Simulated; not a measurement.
FePt (L1₀ or tetragonal B2), relaxed and computed with several functionals (plane waves, PAW).

```
functional       a (Å)       c (Å)  V (Å³/atom)  ΔH_f (eV/atom)                               spin order and moments (μB)
----------  ----------  ----------  -----------  --------------  --------------------------------------------------------
PBEsol           2.688       3.713        13.42           -0.20  ferromagnetic; net 1.61 per atom; largest site about 2.9
r²SCAN           2.730       3.730        13.90           -0.34  ferromagnetic; net 1.77 per atom; largest site about 3.3
PBE         (withheld)  (withheld)   (withheld)      (withheld)                                                (withheld)
```

### Question
Fill in the missing entries.

### Answer

- PBE, a (Å): 2.729
- PBE, c (Å): 3.763
- PBE, V (Å³/atom): 14.01
- PBE, ΔH_f (eV/atom): -0.23
- PBE, spin order and moments (μB): ferromagnetic; net 1.64 per atom; largest site about 3.0

Spin orders computed, not proven ground states: FePt, L1₀ or tetragonal B2 with PBEsol ferromagnetic; FePt, L1₀ or tetragonal B2 with r²SCAN ferromagnetic; FePt, L1₀ or tetragonal B2 with PBE ferromagnetic. All cells were relaxed under the symmetry of their starts (and spin orders); stability against distortions was not tested throughout. Scalar-relativistic: spin–orbit coupling is off unless named, which matters more the heavier the elements.

Potentials: the later of the program's two PAW sets.

The program is a plane-wave DFT code.

Formation energies count from the lowest solids of the elements computed at the same level, not from gases.
